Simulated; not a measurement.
Relaxed-ion elastic tensor of GePt (CsCl type, Pm-3m) in GPa (Voigt order), DFT-PBEsol with PAW potentials; density 14.33 g/cm³, 15.52 Å³ per atom.

```
 186   156   156   0.0   0.0   0.0
 156   186   156   0.0   0.0   0.0
 156   156   186   0.0   0.0   0.0
 0.0   0.0   0.0  14.0   0.0   0.0
 0.0   0.0   0.0   0.0  14.0   0.0
 0.0   0.0   0.0   0.0   0.0  14.0
```

Task: Is the crystal mechanically stable?

Result: Yes: the smallest eigenvalue of C is 14.0 GPa.

Task: Work out the Voigt, Reuss and Hill averages.

Result: K_V = 166, K_R = 166, K_H = 166; G_V = 14.5, G_R = 14.5, G_H = 14.5 GPa.

Task: Give Young's modulus, Poisson's ratio, Pugh's ratio and the universal anisotropy index.

Result: E = 9KG/(3K + G) = 42.2 GPa; ν = 0.46; K/G = 11.47 (ductile by the Pugh limit of 1.75); A_U = 5G_V/G_R + K_V/K_R − 6 = 0.01.

Task: Estimate the sound speeds and the Debye temperature.

Result: v_l = √((K + 4G/3)/ρ) = 3600 m/s, v_t = √(G/ρ) = 1010 m/s, mean 1150 m/s; Θ = (h/k)(3n/4πV)^(1/3) v_m = 137 K.

Task: Give the Zener ratio and Young's modulus along [100], [110] and [111].

Result: A = 2C44/(C11 − C12) = 0.92; 1/E = S11 − 2(S11 − S12 − S44/2)Γ with Γ = 0, 1/4, 1/3 gives 44.4, 41.6, 40.8 GPa.

Task: Solve the Christoffel equation for the three sound speeds along [100], [110], [111].

Result: Eigenvalues of C_ijkl n_j n_l equal ρv². In km/s, slowest first: [100] 0.99, 0.99, 3.61; [110] 0.99, 1.03, 3.59; [111] 1.02, 1.02, 3.59.

The cell is a constructed one: a structure type filled with these elements; neither database checked (COD, Materials Project) lists it. COD files the formula under space group No. 62, so this cell is another polymorph or a model. Its standing as an ambient phase is unchecked. The cell was relaxed with PBEsol under the symmetry of its start; of distortions, only those at the zone centre were tested. No spin polarisation was allowed. As this level gives no gap, shear constants depend on the k-mesh and smearing (Fermi–Dirac, 0.1 eV here). Scalar-relativistic: spin–orbit coupling is off unless named, which matters more the heavier the elements.

Potentials: the earlier of the program's two PAW sets. The files were generated under PBE; for other functionals the program regenerates the frozen cores, and for LDA and PBEsol the local potential too.
